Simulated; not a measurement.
Relaxed-ion elastic tensor of Zr (bcc (W type), space group No. 229) in GPa (Voigt order), the unnamed program at the r²SCAN level (PAW); density 6.59 g/cm³, 22.97 Å³ per atom.

```
74.0  94.2  94.2   0.0   0.0   0.0
94.2  74.0  94.2   0.0   0.0   0.0
94.2  94.2  74.0   0.0   0.0   0.0
 0.0   0.0   0.0  32.5   0.0   0.0
 0.0   0.0   0.0   0.0  32.5   0.0
 0.0   0.0   0.0   0.0   0.0  32.5
```

Q: Is the crystal mechanically stable?

A: No: the smallest eigenvalue of C is -20.2 GPa.

Space group Im-3m (bcc (W type)). This is a known high-temperature phase of the composition, computed here at zero pressure and temperature. The r²SCAN relaxation kept the symmetry of its start. At this level the phase is mechanically unstable. No spin polarisation was allowed. As this level gives no gap, shear constants depend on the k-mesh and smearing (Fermi–Dirac, 0.1 eV here).

Potentials: the earlier of the program's two PAW sets.
